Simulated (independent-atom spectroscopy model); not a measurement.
# Data sheet for MgTl from an independent-atom model

Density 7.907 g/cm³ (from a cell in the Crystallography Open Database); formula mass 229 g/mol; mass fractions Mg 10.6 %, Tl 89.4 %.

**Neutron scattering length density.** Calculated from tabulated bound coherent scattering lengths (real part) and cross sections, with absorption scaled as 1/v; nuclear scattering only.

Wavelength 2.5 Å.

| Property | Result |
| --- | --- |
| Scattering length density | 2.95 × 10⁻⁶ Å⁻² |
| Critical q | 0.0122 Å⁻¹ |
| Absorption coefficient | 0.101 cm⁻¹ |
| Incoherent coefficient | 0.00604 cm⁻¹ |
| N × coherent cross section (no crystal structure) | 0.277 cm⁻¹ |
| 1/e length, absorption and incoherent | 93.3 mm |
| X-ray scattering length density at Cu Kα (rₑNΣf₁, Henke) | 52.4 × 10⁻⁶ Å⁻² |

**Ion backscattering.** Simulated ion backscattering from a thin film (Rutherford cross sections with L'Ecuyer screening, mean atomic weights, no energy loss or resonances); ideal resolution, and atoms about as light as the ion give no peak.

Conditions: 0.1 MeV ¹H ions, scattering angle 160°.

```tsv
energy (keV)	assignment	relative intensity	kinematic factor	cross section (b/sr)
85.1	Mg	2.6	0.8514	19.5
98.1	Tl	100.0	0.9811	748
```
